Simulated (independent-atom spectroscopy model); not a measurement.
Simulated: angle-resolved photoelectron peak ratio of a uniform film on a substrate, with effective attenuation lengths from TPP-2M inelastic mean free paths (nominal band gaps) corrected for elastic scattering by the single-scattering albedo, Dirac-Hartree-Slater cross sections, magic-angle geometry in the dipole approximation. Angles are from the surface normal. Film Ag (9.63 g/cm³) on GaN (6.15 g/cm³), photon energy 9251.7 eV, peaks Ag 2p3/2 (film) and Ga 2s (substrate).

Attenuation lengths: 5.62 nm for the film peak in the film, 7.33 nm for the substrate peak in the film and 9.61 nm in the substrate.

Question: The model is R = R∞·[1 − exp(−d/(L_f cos θ))]/exp(−d/(L_s cos θ)), with L_f and L_s the lengths of the film and substrate peaks in the film, and R∞ = 2.979 the ratio of the two bulk signals. How thick is the film?

| emission angle (°) | film/substrate ratio |
| --- | --- |
| 0 | 0.481 |
| 10 | 0.489 |
| 20 | 0.514 |
| 30 | 0.560 |
| 40 | 0.637 |
| 45 | 0.693 |
| 50 | 0.767 |
| 55 | 0.867 |

Answer: d = 0.87 nm. At normal emission 1 − exp(−d/L_f) = 0.144 and exp(−d/L_s) = 0.888, which gives R ≈ 0.481.
